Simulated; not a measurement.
# Data sheet: NiPt3 (DFT)

NiPt₃:
```
NiPt3
1.0
    3.87721     0.00000     0.00000
    0.00000     3.87721     0.00000
    0.00000     0.00000     3.87721
Ni Pt
1 3
Direct
  0.00000   0.00000   0.00000
  0.00000   0.50000   0.50000
  0.50000   0.00000   0.50000
  0.50000   0.50000   0.00000
```
The run is spin-polarised; directions of the spins, atom by atom: ↑ 0 0 0.

Space group Pm-3m (No. 221), Cu3Au type; conventional cell a = b = c = 3.877 Å, α = β = γ = 90.00°.

Method: the unnamed program at the PBE level (PAW). Structure relaxed to zero pressure with the same functional. Other levels are named where they apply.

**Cell and energy**

- Volume per atom = 14.57 Å³
- Density = 18.35 g/cm³
- Formation energy from the elements (no fitted shifts) = -0.067 eV/atom

**Electronic structure**

Electronic character: metallic (no gap)
Density of states at the Fermi level: 1.9 states/eV per atom (mean over ±0.08 eV)

**Magnetism**

* **Magnetic order**: ferromagnetic
* **Net moment**: 0.26 μB per atom

The workflow started from a Materials Project entry (that database holds measured and hypothetical structures alike); the Crystallography Open Database copy checked does not list it. Its standing as an ambient phase is unchecked. The cell was relaxed with PBE under the symmetry of its start; whether a distortion lowers the energy is not shown. Magnetic state: ferromagnetic, chosen from 4 collinear starts compared on coarse meshes (ties went to the first, and starts can fall back to one state), not a proven ground state. The references are the lowest solids computed at this level, not always the standard phases. Scalar-relativistic: spin–orbit coupling is off unless named, which matters more the heavier the elements.

Potentials: the later of the program's two PAW sets.
